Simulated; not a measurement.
AlP:
```yaml
crystal:
  lattice:
    - [0.00000, 2.73920, 2.73920]
    - [2.73920, 0.00000, 2.73920]
    - [2.73920, 2.73920, 0.00000]
  atoms:
    - { symbol: Al, position: [0.00000, 0.00000, 0.00000] }
    - { symbol: P, position: [0.25000, 0.25000, 0.25000] }
```

This is the r²SCAN-relaxed structure.

Task: All from the unnamed program at the r²SCAN level (PAW), unless another level is named. Estimate the Hill bulk and shear moduli.

Result: 90.5 and 51.6 GPa.

Task: What about the elastic constants (relaxed ions, GPa)?

Result: C11 = 137, C12 = 67.1, C44 = 66.8.

Task: Next, the zero-point energy?

Result: 57.4 meV/atom.

Space group F-43m (zinc blende). The r²SCAN relaxation kept the symmetry of its start; phonons on a q-mesh show no instability.

Potentials: the earlier of the program's two PAW sets.
